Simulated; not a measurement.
The relaxed structure here is a generated cell of TaRu: the first start was made by placing the elements on the sites of a structure type, and the end was not matched to a known phase here, so it may be hypothetical.

One stationary structure of TaRu. Space group P6₃/mmc (No. 194), NiAs type. The numbers are results of PBEsol (plane waves to 420 eV, PAW, scalar-relativistic), not measurements.

```cif
data_Ru2Ta2
_chemical_formula_sum 'Ta2 Ru2'
_space_group_name_H-M_alt 'P63/mmc'
_space_group_IT_number 194
_space_group_name_Hall '-P 6c 2c'
_cell_length_a 2.85773
_cell_length_b 2.85773
_cell_length_c 8.75083
_cell_angle_alpha 90.000
_cell_angle_beta 90.000
_cell_angle_gamma 120.000
loop_
_atom_site_label
_atom_site_type_symbol
_atom_site_symmetry_multiplicity
_atom_site_Wyckoff_symbol
_atom_site_fract_x
_atom_site_fract_y
_atom_site_fract_z
_atom_site_occupancy
Ta1 Ta 2 c 0.33333 0.66667 0.25000 1
Ru1 Ru 2 a 0.00000 0.00000 0.00000 1
```

For TaRu, the volume per atom comes out as 15.47 Å³. The band gap is zero (metallic) and the density of states at the Fermi level comes out as about 1.1 states/eV/atom (0.05 eV Fermi–Dirac broadening, 19×19×6 k-mesh). The shortest distances comes out as Ru–Ta 2.74 Å; Ta–Ta 2.86 Å; Ru–Ru 2.86 Å. The k-mesh comes out as 19×19×6.

No spin polarisation in the result.

The run could not lower the symmetry of its start; a shaken copy of this end point relaxes with PBEsol to P4/mmm (No. 123), 0.29 eV/atom lower.
